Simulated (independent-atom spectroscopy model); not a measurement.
Simulated: angle-resolved photoelectron peak ratio of a uniform film on a substrate, with effective attenuation lengths from TPP-2M inelastic mean free paths (nominal band gaps) corrected for elastic scattering by the single-scattering albedo, Dirac-Hartree-Slater cross sections, magic-angle geometry in the dipole approximation. Angles are from the surface normal. Film ZnO (5.49 g/cm³) on SiO₂ (2.2 g/cm³), photon energy 5414.7 eV, peaks Zn 2s (film) and Si 1s (substrate).

Attenuation lengths: 5.80 nm for the film peak in the film, 5.01 nm for the substrate peak in the film and 8.08 nm in the substrate.

Question: The model is R = R∞·[1 − exp(−d/(L_f cos θ))]/exp(−d/(L_s cos θ)), with L_f and L_s the lengths of the film and substrate peaks in the film, and R∞ = 1.058 the ratio of the two bulk signals. How thick is the film?

```tsv
emission angle (°)	film/substrate ratio
0	0.178
10	0.181
20	0.190
30	0.208
40	0.239
45	0.262
50	0.292
55	0.334
```

Answer: d = 0.88 nm. At normal emission 1 − exp(−d/L_f) = 0.141 and exp(−d/L_s) = 0.839, which gives R ≈ 0.178.
